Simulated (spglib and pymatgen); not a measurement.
Space group Cmc2₁ (No. 36); a = 3.952 Å, b = 14.743 Å, c = 5.646 Å, α = β = γ = 90.00°

```
atom  site  symmetry       x       y       z
----  ----  --------  ------  ------  ------
La      4a       m..  0.0000  0.1720  0.1691
Ta      4a       m..  0.0000  0.4148  0.2162
O       4a       m..  0.0000  0.0871  0.7502
O       4a       m..  0.0000  0.5305  0.0590
O       4a       m..  0.0000  0.3009  0.4234
O       4a       m..  0.0000  0.6636  0.4486
```

Problem. Do the factor-group analysis of the Γ-point phonons.

Solution. Point group mm2, 12 atoms in the primitive cell, 36 modes. Γ = 12A1 + 6A2 + 6B1 + 12B2. Acoustic: A1 + B1 + B2. IR active: 11A1 + 5B1 + 11B2. Raman active: 11A1 + 6A2 + 5B1 + 11B2. Silent: none. (Labels as in phonopy's character tables, standard setting.)

Coordinates from mp-3998 of the Materials Project (computed, not measured). Analysis: spglib and pymatgen, 0.01 Å.
